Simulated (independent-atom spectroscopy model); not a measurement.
RbMnCuS₂: ion backscattering

Material: RbMnCuS₂, density 4.05 g/cm³ (from a DFT-relaxed cell). Calculated for a thin film: kinematic factor at the mean atomic weight, Rutherford cross section in the laboratory frame with L'Ecuyer screening, area = atoms × cross section. Energy loss, isotope splitting and nuclear resonances are left out, resolution is ideal, and atoms about as light as the ion give no peak.

Conditions: 3 MeV ⁷Li ions, scattering angle 170°.

```
energy (keV)  assignment  relative intensity  kinematic factor  cross section (b/sr)
        1241           S                34.6            0.4135                 0.305
        1802          Mn                44.9            0.6006                 0.793
        1932          Cu                60.9            0.6440                  1.07
        2164          Rb               100.0            0.7214                  1.77
```
